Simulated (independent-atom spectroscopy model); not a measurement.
## Angle-resolved photoemission from 22 nm MoSe₂ on SiO₂

Simulated: angle-resolved photoelectron peak ratio of a uniform film on a substrate, with effective attenuation lengths from TPP-2M inelastic mean free paths (nominal band gaps) corrected for elastic scattering by the single-scattering albedo, Dirac-Hartree-Slater cross sections, magic-angle geometry in the dipole approximation. Angles are from the surface normal. Film MoSe₂ (6.38 g/cm³) on SiO₂ (2.2 g/cm³), photon energy 9251.7 eV, peaks Se 2s (film) and Si 1s (substrate).

Attenuation lengths: 9.34 nm for the film peak in the film, 9.14 nm for the substrate peak in the film and 15.2 nm in the substrate.

The ratio is R = R∞·[1 − exp(−d/(L_f cos θ))]/exp(−d/(L_s cos θ)), with L_f and L_s the first two lengths and R∞ = 1.334 the ratio of the bulk signals, which holds the third.

```tsv
emission angle (°)	film/substrate ratio
0	13.4
10	14.0
20	15.9
30	20.1
40	29.5
45	38.7
50	55.0
55	87.2
```
